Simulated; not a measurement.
### Question
HfO₂ (fluorite, Fm-3m) is relaxed with the unnamed program at the PBEsol level (PAW). What lattice parameters of the conventional cell result?

### Answer
a = 5.045 Å.

### Question
Is it a metal or does it have a gap at this level?

### Answer
A gap of 3.69 eV, direct.

This is a known high-temperature phase of the composition, computed here at zero pressure and temperature. The cell was relaxed with PBEsol under the symmetry of its start; whether a distortion lowers the energy is not shown. The run is not spin-polarised. Scalar-relativistic: spin–orbit coupling is off unless named, which matters more the heavier the elements.

Potentials: the earlier of the program's two PAW sets. The files were generated under PBE; for other functionals the program regenerates the frozen cores, and for LDA and PBEsol the local potential too.
